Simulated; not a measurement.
Each is relaxed and computed with an electronic-structure code at the r²SCAN level (PAW). Which is the only metal?
A) NiS, NiAs type, in antiferromagnetic order
B) Rb2NiO2, I4/mmm (Rb on 4e, Ni on 2a, O on 4e)
C) LuCl3, P6_3/mmc (Lu on 2d, Cl on 6h)
D) LuNi2Ge2, I4/mmm (Lu on 2a, Ni on 4d, Ge on 4e)

D, LuNi2Ge2, I4/mmm (Lu on 2a, Ni on 4d, Ge on 4e). LuNi2Ge2: metal; Rb2NiO2: gap 1.80 eV (indirect); LuCl3: gap 4.16 eV; NiS: gap 0.67 eV (indirect). This gap belongs to the computed antiferromagnetic order: real NiS of this type is a metal at room temperature and turns antiferromagnetic only on cooling. Spin orders computed, not proven ground states: Rb2NiO2, I4/mmm (Rb on 4e, Ni on 2a, O on 4e) ferromagnetic; NiS, NiAs type antiferromagnetic. Standing as an ambient phase not checked: LuNi2Ge2, I4/mmm (Lu on 2a, Ni on 4d, Ge on 4e); Rb2NiO2, I4/mmm (Rb on 4e, Ni on 2a, O on 4e); LuCl3, P6_3/mmc (Lu on 2d, Cl on 6h); NiS, NiAs type. Weakly bound layers, chains or molecules computed without a dispersion correction, so cells and soft constants are ill determined: LuCl3, P6_3/mmc (Lu on 2d, Cl on 6h). All cells were relaxed under the symmetry of their starts (and spin orders); stability against distortions was not tested throughout. Rows with no word on spin ran without spin polarisation. No Hubbard U is applied. Spin–orbit coupling is left out wherever it is not named.

Potentials: the later of the program's two PAW sets.
